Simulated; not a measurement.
MoP4Si2:
```
CELL_PARAMETERS angstrom
      3.45211     0.00000     0.00000
     -1.72606     2.98962     0.00000
      0.00000     0.00000    45.00000
ATOMIC_POSITIONS crystal
  P  0.33333 0.66667 0.39682
  Si 0.66667 0.33333 0.41916
  P  0.66667 0.33333 0.46856
  Mo 0.00000 0.00000 0.50000
  P  0.66667 0.33333 0.53144
  Si 0.66667 0.33333 0.58084
  P  0.33333 0.66667 0.60318
```
The layer is periodic in x and y and isolated along z.

Relaxed with r²SCAN+D4. r²SCAN+D4 in a plane-wave PAW code gives a gap of 0.75 eV.

Q: What gap does HSE06 give on the same cell (PAW)?

A: 0.98 eV, 0.23 eV more. The hybrid was solved on a coarser mesh and at special points; its gap is the smallest among all of these.

| k | v1 r²SCAN+D4 | c1 r²SCAN+D4 | v1 HSE06 | c1 HSE06 |
|---|---|---|---|---|
| Γ | -0.29 | 2.74 | [?] | [?] |
| M | -0.94 | 1.55 | [?] | [?] |
| K | 0.00 | 0.75 | 0.00 | 0.98 |

Q: Top valence (v1) and lowest conduction level (c1) in eV from each method's valence maximum (which need not be a listed point): supply the withheld HSE06 values.

A: 
- Γ, v1 HSE06: -0.41
- Γ, c1 HSE06: 3.23
- M, v1 HSE06: -1.05
- M, c1 HSE06: 1.86

Cost on shared cores: the r²SCAN+D4 run (SCF on a 12×12×1 mesh, then bands and DOS) very roughly 6 core-minutes, the HSE06 run (SCF on 6×6×1, then a few points) roughly 11 core-minutes; the tasks are unlike.

Space group P-6m2 (MA2Z4 (prismatic core, outer Z over the empty site)-type). The layer was typed in or built on a layer type; whether it exists free-standing was not checked. Symmetry was held in the r²SCAN+D4 relaxation; its stability against distortions is not shown here. The run is not spin-polarised. Scalar-relativistic: spin–orbit coupling is off unless named, which matters more the heavier the elements.

Potentials: the later of the program's two PAW sets.
